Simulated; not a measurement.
RbLuO2

```
CELL_PARAMETERS angstrom
1.68848 0.97485 6.47431
-1.68848 0.97485 6.47431
0.00000 -1.94969 6.47431
ATOMIC_POSITIONS crystal
Rb 0.00000 0.00000 0.00000
Lu 0.50000 0.50000 0.50000
O 0.77608 0.77608 0.77608
O 0.22392 0.22392 0.22392
```

Atom numbers follow the list: Rb1, Lu2, O3, O4.

Structure from Materials Project entry mp-7480 (possibly hypothetical), not relaxed further.

No spin–orbit coupling, which matters for the heavy atoms here.

All numbers are computed: DFT, r2SCAN, all-electron LAPW, scalar-relativistic; DFT, r2SCAN, PAW with the program's default frozen-core files, scalar-relativistic.

For LAPW: a Γ-centred 9×9×9 k mesh, Fermi–Dirac smearing of 0.03 eV, basis error target 1 meV/atom, no spin polarisation. PAW takes a cutoff of 500 eV at this cell (files made with PBE, cores remade for this functional). The runs share mesh, smearing and spin set-up. Values come from LAPW unless marked.

* Bader charges (from the PAW run): Rb1 +0.80, Lu2 +2.14, O3 -1.47 e
* Smallest direct gap on the path: 4.05 eV
* Band gap: 3.71 eV, indirect from Γ to F (0.5, 0, 0.5)
* Largest force: 0.300 eV/Å on O3
* Pressure at this cell: 2.28 GPa
* Volume per atom: 15.99 Å³

Q: Predict this quantity. Löwdin charges (with 0.17 e of the cell spilling out of the atomic basis, so their sizes and signs hang on that basis).

A: Rb1 0.89, Lu2 0.97, O3 -0.84 e.

Q: Predict this quantity. Stress xx, yy, zz (compression positive).

A: 2.59, 2.59, 1.66 GPa.

Of two timed runs behind this (inputs of 4 atoms), the shorter took 61 s of wall time and the longer 2.9 min, on one thread (processor not recorded). The program was a development build.
